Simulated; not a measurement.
VO₂, first-principles data

VO2:
```yaml
crystal:
  lattice:
    - [-4.17161, 4.17161, 1.88242]
    - [4.17161, -4.17161, 1.88242]
    - [4.17161, 4.17161, -1.88242]
  atoms:
    - { symbol: V, position: [0.70357, 0.00000, 0.70357] }
    - { symbol: V, position: [0.29643, 0.00000, 0.29643] }
    - { symbol: V, position: [0.00000, 0.29643, 0.29643] }
    - { symbol: V, position: [0.00000, 0.70357, 0.70357] }
    - { symbol: O, position: [0.84645, 0.50000, 0.34645] }
    - { symbol: O, position: [0.15355, 0.50000, 0.65355] }
    - { symbol: O, position: [0.50000, 0.15355, 0.65355] }
    - { symbol: O, position: [0.50000, 0.84645, 0.34645] }
    - { symbol: O, position: [0.15748, 0.84252, 0.00000] }
    - { symbol: O, position: [0.84252, 0.15748, 0.00000] }
    - { symbol: O, position: [0.84252, 0.84252, 0.68504] }
    - { symbol: O, position: [0.15748, 0.15748, 0.31496] }
```
The run is spin-polarised; directions of the spins, atom by atom: ↑ ↑ ↑ ↑ 0 0 0 0 0 0 0 0.

Space group I4/mmm (No. 139); conventional cell a = b = 8.343 Å, c = 3.765 Å, α = β = γ = 90.00°.

Method: plane-wave PAW PBEsol. Structure relaxed to zero pressure with the same functional. Other levels are named where they apply.

Cell and energy:

- Volume per atom = 10.92 Å³
- Density = 4.20 g/cm³
- Formation energy from the elements (no fitted shifts) = -2.38 eV/atom

Electronic structure:

* **Electronic character**: metallic (no gap)
* **Density of states at the Fermi level**: 0.49 states/eV per atom (mean over ±0.08 eV)

Magnetism:

- Magnetic order = ferromagnetic
- Net moment = 0.30 μB per atom

Mechanics:

Bulk modulus (Birch–Murnaghan fit): 200 GPa
Pressure derivative B′: 4.1

The workflow started from a Materials Project entry (that database holds measured and hypothetical structures alike); the Crystallography Open Database copy checked does not list it. COD files the formula under space group No. 10, 12, 14, 136. Its standing as an ambient phase is unchecked. Symmetry was held in the PBEsol relaxation; its stability against distortions is not shown here. Spin order of the final state: ferromagnetic, chosen from 3 collinear starts compared on coarse meshes (ties went to the first, and starts can fall back to one state), not a proven ground state. No Hubbard U is applied. The compound may be a true metal, but semilocal functionals without U, or a wrong spin order, can also close a gap. Point labels and valley counts follow the cell and symmetry of the run, lower than the named group. The references are the lowest solids computed at this level, not always the standard phases (solids in place of the gases).

Potentials: the earlier of the program's two PAW sets. The files were generated under PBE; for other functionals the program regenerates the frozen cores, and for LDA and PBEsol the local potential too.
